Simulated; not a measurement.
Ga$_{3}$Mo:
```
CELL_PARAMETERS angstrom
     -1.87208     1.87208     4.22092
      1.87208    -1.87208     4.22092
      1.87208     1.87208    -4.22092
ATOMIC_POSITIONS crystal
  Ga 0.50000 0.50000 0.00000
  Ga 0.75000 0.25000 0.50000
  Ga 0.25000 0.75000 0.50000
  Mo 0.00000 0.00000 0.00000
```

Relaxed with PBEsol. Special points in fractions of this cell's reciprocal vectors: Γ (0.000, 0.000, 0.000); X (0.000, 0.000, 0.500); P (0.250, 0.250, 0.250); N (0.000, 0.500, 0.000); M (0.500, 0.500, -0.500); S (0.299, 0.701, -0.299); S0 (-0.299, 0.299, 0.299); R (-0.098, 0.098, 0.500); G (0.500, 0.500, -0.098).

Q: List the band energies nearest the Fermi level at these points for PBEsol with spin–orbit coupling (plane waves, PAW).

A: In eV from the Fermi level; about four levels below and three above (degenerate sets whole), none deeper than 8.9 eV; points with the same levels are listed once.

```
k                    below                above
-  -----------------------  -------------------
Γ  -0.65 -0.65 -0.36 -0.36  1.25 1.25 1.48 1.48
X  -3.80 -3.80 -3.02 -3.02  0.21 0.21 0.68 0.68
P  -3.40 -3.40 -2.59 -2.59  0.03 0.03 0.21 0.21
N  -2.22 -2.22 -1.39 -1.39  0.08 0.08 1.83 1.83
M  -0.92 -0.92 -0.62 -0.62  2.74 2.74 3.64 3.64
S  -1.27 -1.27 -0.18 -0.18  0.77 0.77 1.48 1.48
R  -2.87 -2.87 -0.06 -0.06  0.72 0.72 1.43 1.43
```

Space group I4/mmm. The cell is a constructed one: a structure type filled with these elements; neither database checked (COD, Materials Project) lists it. Its standing as an ambient phase is unchecked. The PBEsol relaxation kept the symmetry of its start; its stability against distortions is not shown here. The run is not spin-polarised.

Potentials: the earlier of the program's two PAW sets. The files were generated under PBE; for other functionals the program regenerates the frozen cores, and for LDA and PBEsol the local potential too.
